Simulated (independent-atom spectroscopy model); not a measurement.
# X-ray reflectivity of ZnO / Si

Model calculation of the specular X-ray reflectivity by Parratt recursion with Névot-Croce roughness and Henke factors; no beam divergence or background; θ is the grazing angle of incidence, not 2θ. Photon energy 8047.8 eV; layers from the top.

```csv
layer,density (g/cm³),thickness (nm),roughness of its top (nm)
ZnO,5.39,2.35,0.37
Si,2.33,substrate,0.34
```

```csv
θ (°),log₁₀ R
0.1,-0.01
0.15,-0.01
0.2,-0.03
0.25,-0.64
0.3,-1.04
0.35,-1.29
0.4,-1.48
0.45,-1.65
0.5,-1.79
0.55,-1.92
0.6,-2.04
0.65,-2.15
0.7,-2.26
0.75,-2.37
0.8,-2.47
0.85,-2.58
0.9,-2.68
0.95,-2.78
1,-2.89
1.05,-2.99
1.1,-3.10
1.15,-3.21
1.2,-3.32
1.25,-3.44
1.3,-3.56
1.35,-3.69
1.4,-3.82
1.45,-3.96
1.5,-4.10
1.55,-4.26
1.6,-4.42
1.65,-4.59
1.7,-4.78
1.75,-4.96
1.8,-5.15
1.85,-5.31
1.9,-5.42
1.95,-5.47
2,-5.46
2.05,-5.41
2.1,-5.36
2.15,-5.31
2.2,-5.28
2.25,-5.25
2.3,-5.23
2.35,-5.22
2.4,-5.23
2.45,-5.24
2.5,-5.25
2.55,-5.28
```

The reflectivity stays below one half from 0.25° on. Away from its ends the grid shows 1 minimum deeper than 0.02 in log₁₀ R, and log₁₀ R is -5.3 at 2.55°.
